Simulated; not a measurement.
TlCl with a Cl vacancy: gradients before and after relaxing the atoms

Start: a supercell of TlCl (CsCl type, Pm-3m) built from a computed structure from the Materials Project (it need not be an observed phase), with all atoms left at the host's positions.

Space group Fm-3m (No. 225); a = 15.3499 Å.

```
site  Wyckoff  site symmetry       x       y       z
 Tl1      32f            .3m  0.3750  0.8750  0.8750
 Tl6      32f            .3m  0.6250  0.1250  0.3750
Cl17      24d           m.mm  0.5000  0.2500  0.2500
Cl20       8c           -43m  0.7500  0.2500  0.2500
Cl23      24e           4m.m  0.7500  0.5000  0.5000
Cl27       4a           m-3m  0.0000  0.5000  0.5000
```

One atom of each set is listed; the run and its k-mesh use a cell of 31 atoms with edges of 10.85, 10.85, 10.85 Å.

Computed with an electronic-structure code: DFT, PBE, plane waves and PAW, scalar-relativistic, 420 eV cutoff, Γ-centred 2×2×2 k-points, Fermi–Dirac smearing 0.01 eV, cell charge +1.

The largest force at the start is 0.21 eV/Å. Relaxing the ions at fixed cell moves them by 0.118 Å at most (atom 23, Cl) and 0.080 Å rms.

| site | moved (Å) | first shell before | first shell after | V_zz before (10²¹ V/m²) | η before |
| --- | --- | --- | --- | --- | --- |
| Tl1 | 0.114 | 7 Cl at 3.32 Å | 7 Cl at 3.21–3.30 Å | 5.65 | 0.00 |
| Tl6 | 0.038 | 8 Cl at 3.32 Å | 8 Cl at 3.29–3.38 Å | 0.10 | 0.00 |
| Cl17 | 0.000 | 8 Tl at 3.32 Å | 8 Tl at 3.29–3.34 Å | -0.82 | 0.77 |
| Cl23 | 0.118 | 8 Tl at 3.32 Å | 8 Tl at 3.30–3.38 Å | 1.06 | 0.00 |

Question: How do the gradients change?

Answer: 

```csv
site,V_zz after,η after,change of V_zz
Tl1,4.13,0.00,-1.52
Tl6,0.39,0.00,+0.29
Cl17,-0.51,0.88,–
Cl23,1.10,0.00,+0.04
```

The largest change of V_zz along a kept axis is on Tl1, from 5.65 to 4.13. In per cent, |V_zz| changes by -27 on Tl, +4 on Cl (all sites that start above 0.5, bar those whose gradient vanishes or changes sign or whose main axis turns by over 40°). On Cl17 the largest principal value lies along another axis in the second run, so the two V_zz can't be compared directly. Sites without a gradient aren't listed.

The defect repeats with the cell of 31 atoms, so it feels its images: sites between two images don't show the values beside a lone defect, and zeros or small values of η there can come from the images' arrangement. A uniform background compensates the cell's charge. Spin–orbit coupling is left out, which by the program's warning shifts gradients at and beside heavy atoms such as Tl by some per cent, and by up to a factor of two.
Before: The neighbours have not yet relaxed around the defect (largest force 0.21 eV/Å), so a real crystal will differ.

Of two timed runs behind this (inputs of 31 atoms), the shorter needed 54 s of wall time and the longer 2.3 min, on one thread of Arm Neoverse V1. Launch command: `dft run input.yaml --threads 1 --pin off --max-ram 3072MiB --backend cpu --events-out ev --progress --plain --runs-dir out`. The machines were shared with other jobs. The program was a development build.
